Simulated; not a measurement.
**Harmonic thermodynamics of ZrF$_{2}$**

The calculation used DFT PBE, scalar-relativistic, plane waves, PAW. Settings: 420 eV plane-wave cutoff, Γ-centred 12×12×12 mesh, fixed occupations. No spin polarisation. Phonons by linear response, acoustic sum rule imposed.

Relaxed structure:
```
CELL_PARAMETERS angstrom
1.54713 0.89324 5.89401
-1.54713 0.89324 5.89401
0.00000 -1.78647 5.89401
ATOMIC_POSITIONS crystal
Zr 0.66747 0.66747 0.66747
F 0.41280 0.41280 0.41280
F 0.25549 0.25549 0.25549
```

It was reached by relaxing an invented guess, and it needn't be the stable form of this composition. The q mesh is coarse, so values between its points are rough. No dispersion correction is applied, so modes and constants that involve weak contacts between layers, chains or molecules come out too soft.

Force constants from linear response on a 3×3×3 q mesh, interpolated to a fine mesh.

Phonon density of states, in bins of 10 cm⁻¹:
| bin centre (cm⁻¹) | share of modes (%) |
| --- | --- |
| 5 | 0.1 |
| 15 | 0.5 |
| 25 | 0.5 |
| 35 | 0.5 |
| 45 | 0.6 |
| 55 | 0.7 |
| 65 | 0.8 |
| 75 | 0.8 |
| 85 | 0.9 |
| 95 | 1.0 |
| 105 | 1.1 |
| 115 | 1.3 |
| 125 | 1.5 |
| 135 | 1.8 |
| 145 | 2.6 |
| 155 | 2.2 |
| 165 | 1.2 |
| 175 | 1.2 |
| 185 | 1.5 |
| 195 | 1.8 |
| 205 | 1.5 |
| 215 | 2.4 |
| 225 | 4.2 |
| 235 | 8.2 |
| 245 | 5.0 |
| 255 | 0.8 |
| 265 | 7.8 |
| 275 | 13.4 |
| 285 | 7.9 |
| 295 | 2.3 |
| 305 | 1.3 |
| 315 | 0.3 |
| 325 | 0.0 |
| 335 | 0.0 |
| 345 | 0.5 |
| 355 | 0.8 |
| 365 | 1.3 |
| 375 | 3.7 |
| 385 | 6.2 |
| 395 | 4.7 |
| 405 | 1.1 |
| 415 | 0.8 |
| 425 | 0.7 |
| 435 | 0.7 |
| 445 | 0.6 |
| 455 | 0.5 |
| 465 | 0.3 |
| 475 | 0.2 |
| 485 | 0.1 |
| 495 | 0.1 |
| 505 | 0.0 |

Problem. Give the zero-point energy per atom.

Solution. 48.1 meV.

Problem. How large are the vibrational entropy and heat capacity at 300 K?

Solution. S = 2.86 k_B and C_V = 2.61 k_B per atom, 87 % of the Dulong–Petit value.

Problem. Tabulate them against temperature.

Solution.
| T (K) | F_vib (meV/atom) | S (k_B/atom) | C_V (k_B/atom) |
| --- | --- | --- | --- |
| 100 | 46.1 | 0.67 | 1.17 |
| 200 | 35.0 | 1.87 | 2.23 |
| 300 | 14.4 | 2.86 | 2.61 |
| 400 | -13.7 | 3.64 | 2.77 |
| 500 | -47.8 | 4.27 | 2.85 |
| 600 | -86.9 | 4.79 | 2.89 |
| 700 | -130.2 | 5.24 | 2.92 |
| 800 | -177.0 | 5.63 | 2.94 |
| 900 | -227.0 | 5.98 | 2.95 |
| 1000 | -279.9 | 6.29 | 2.96 |

The PBE phonon run behind this needed 41 min on 3 threads of Arm Neoverse V2, with a peak memory of 3.9 GiB. Command: `dft run input.yaml --threads 3 --pin off --max-ram 7680MiB --backend cpu --events-out ev --progress --plain --runs-dir out`. The host was shared, so the time is rough. The program was a development build.
